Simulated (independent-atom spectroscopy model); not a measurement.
Model calculation of the refractive index n = 1 − δ + i β from Henke atomic scattering factors, independent atoms; the tables cover 30 eV to 30 keV.

The intended calculation: TaTe₄Os, density 8.975 g/cm³, photon energy 524.9 eV.

Q: The run returned δ = 1.503e+00 and β = 1.176e+00. What was wrong with the input?

A: The density was typed in kg/m³, 1000 times too large, and δ and β scale with it. The sound input gives δ = 1.503e-03 and β = 1.176e-03. The typed input was:

```yaml
formula: TaTe4Os
density: 8975   # g/cm3
photon_energy: 524.9   # eV
```
